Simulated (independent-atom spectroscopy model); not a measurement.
**Angle-resolved photoemission from 0.84 nm InP on Si**

Calculated: angle-resolved photoelectron peak ratio of a uniform film on a substrate, with effective attenuation lengths from TPP-2M inelastic mean free paths (nominal band gaps) corrected for elastic scattering by the single-scattering albedo, Dirac-Hartree-Slater cross sections, magic-angle geometry in the dipole approximation. Angles are from the surface normal. Film InP (4.42 g/cm³) on Si (2.33 g/cm³), photon energy 1253.6 eV, peaks In 3d5/2 (film) and Si 2s (substrate).

Attenuation lengths: 1.67 nm for the film peak in the film, 2.16 nm for the substrate peak in the film and 2.33 nm in the substrate.

The ratio is R = R∞·[1 − exp(−d/(L_f cos θ))]/exp(−d/(L_s cos θ)), with L_f and L_s the first two lengths and R∞ = 3.954 the ratio of the bulk signals, which holds the third.

```
emission angle (°)  film/substrate ratio
                 0                  2.31
                10                  2.35
                20                  2.48
                30                  2.73
                40                  3.17
                45                  3.49
                50                  3.93
                55                  4.55
```
